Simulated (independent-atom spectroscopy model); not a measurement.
# Electron backscattering and penetration of Lu₂Ga₉Co₃

Material: Lu₂Ga₉Co₃, density 8.802 g/cm³ (from a DFT-relaxed cell). Monte Carlo simulation with 6000 electron tracks, free-atom Dirac elastic cross sections and the Joy-Luo stopping power; no straggling, secondaries or channelling.

Beam tilt 70° from the normal.

```
beam (keV)  backscatter coefficient  mean exit energy / beam energy  depth holding 99 % of tracks (nm)  median deposition depth (nm)  radius holding 90 % of exits (nm)
         7                     0.62                            0.81                                180                            40                                110
        15                     0.62                            0.83                                580                           150                                340
        25                     0.63                            0.83                               1400                           340                                790
```

Run: 0.87 s of CPU time on 1 thread of Intel(R) Xeon(R) Processor @ 2.60GHz (shared host), peak memory 0.87 GiB.
